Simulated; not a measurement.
**What a change of settings does to a run on BiB**

The structure comes from a relaxation in the same program, started in the rocksalt type, and has space group Fm-3m. Whether it is a known phase or the ground state wasn't checked.

First run: DFT, PBE, PAW with the program's default frozen-core files, fully relativistic files with spin-orbit coupling.

Command: `dft run input.yaml --threads 1 --pin off --max-ram 2048MiB --backend cpu --events-out ev --progress --plain --runs-dir out` The run took 23 s on 1 thread of Arm Neoverse V1 (shared host), peak memory 0.61 GiB.

```yaml
crystal:
  lattice:
    - [0.0, 2.6380753196, 2.6380753196]
    - [2.6380753196, 0.0, 2.6380753196]
    - [2.6380753196, 2.6380753196, 0.0]
  atoms:
    - { symbol: B, position: [0.0, 0.0, 0.0] }
    - { symbol: Bi, position: [0.5, 0.5, 0.5] }
kpoints:
  mp_grid: { grid: [12, 12, 12] }
  band_path:
    path:
      - [0.0, 0.0, 0.0]
      - [0.5, 0.0, 0.5]
      - [0.625, 0.25, 0.625]
      - [0.375, 0.375, 0.75]
      - [0.0, 0.0, 0.0]
      - [0.5, 0.5, 0.5]
      - [0.5, 0.25, 0.75]
      - [0.5, 0.0, 0.5]
    npoints: 5
scf:
  occupations: { method: fermi_dirac, width: 0.05 }
hamiltonian:
  xc: pbe
  pseudopotentials: { kind: paw_fr }
output:
  forces: true
  stress: true
  eigenvalues: true
  efg: { contact_densities: true }
magnetization:
  noncollinear: true
  spin_orbit: true
```

Result: converged; pressure 0.87 GPa; no gap on the k mesh; 7 SCF iterations.

The input is then changed:

```diff
@@ -8,5 +8,5 @@
     - { symbol: Bi, position: [0.5, 0.5, 0.5] }
 kpoints:
-  mp_grid: { grid: [12, 12, 12] }
+  mp_grid: { grid: [10, 10, 10], shift: [0.5, 0.5, 0.5] }
   band_path:
     path:
```

Question: What does the second run give?

Answer: It converged; energy at zero smearing -4.3 meV/atom from the first run; pressure 0.78 GPa; no gap on the k mesh; 7 SCF iterations.
